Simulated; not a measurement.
Relaxed hypothetical SnO2 (space group P4_2/nmc):

```yaml
crystal:
  lattice:
    - [7.18541, 0.00000, 0.00000]
    - [3.59271, 3.59271, 0.00000]
    - [0.00000, 0.00000, 5.53234]
  atoms:
    - { symbol: Sn, position: [0.00000, 0.00000, 0.00000] }
    - { symbol: Sn, position: [0.50000, 0.00000, 0.00000] }
    - { symbol: Sn, position: [0.00000, 0.50000, 0.50000] }
    - { symbol: Sn, position: [0.50000, 0.50000, 0.50000] }
    - { symbol: O, position: [0.75000, 0.50000, 0.17682] }
    - { symbol: O, position: [0.25000, 0.50000, 0.17682] }
    - { symbol: O, position: [0.75000, 0.50000, 0.67682] }
    - { symbol: O, position: [0.25000, 0.50000, 0.67682] }
    - { symbol: O, position: [0.25000, 0.00000, 0.32318] }
    - { symbol: O, position: [0.75000, 0.00000, 0.32318] }
    - { symbol: O, position: [0.25000, 0.00000, 0.82318] }
    - { symbol: O, position: [0.75000, 0.00000, 0.82318] }
```

A phonon eigenvector at M = (0.5, 0.5, 0.0) is frozen into this cell: atom i moves by Q times the vector below, so Q is the largest atomic displacement, in Å. The cell is held. It is one choice among 2 degenerate patterns. (q is in reciprocal vectors of the primitive cell; the cell shown is doubled to hold the pattern.)

```csv
atom,x,y,z
Sn1,0.000,0.000,-0.003
Sn2,0.000,0.000,0.003
Sn3,0.000,0.000,-0.643
Sn4,0.000,0.000,0.643
O5,1.000,-0.002,0.000
O6,-1.000,0.002,0.000
O7,0.509,-0.005,0.000
O8,-0.509,0.005,0.000
O9,0.005,-0.509,0.000
O10,-0.005,0.509,0.000
O11,0.002,-1.000,0.000
O12,-0.002,1.000,0.000
```

Level of theory: PBE (plane waves to 420 eV, PAW, scalar-relativistic). k mesh 9×9×6 (Γ-centred), Fermi-Dirac smearing 0.05 eV. The energy includes the smearing's −TS. SnO2 was placed on the given prototype; in this space group it isn't among the measured cells at hand, so it is a hypothetical phase, unless it forms under other conditions; the measured ambient cells at hand have space group No. 136. SnO2 was relaxed with its symmetry unable to fall. ΔE is measured from the undisplaced structure.

```tsv
Q (Å)	ΔE (meV/cell)
-0.660	5435
-0.550	1757
-0.440	187
-0.330	-276
-0.220	-240
-0.110	-78
0.000	0
0.110	-78
0.220	-240
0.330	-276
0.440	187
0.550	1757
0.660	5435
```

Is this a single well or a double well?

A double well: the undisplaced structure is a maximum between two minima.

By a smooth curve through the points, how far does the most displaced atom move to reach the deepest minimum?

0.29 Å from zero.

By a smooth curve, how deep is the well, measured from the undisplaced structure?

297 meV/cell, cell held fixed.

(For displaced atoms, the force is minus the slope of the energy, and its curvature is a force constant, which sets phonon frequencies.)
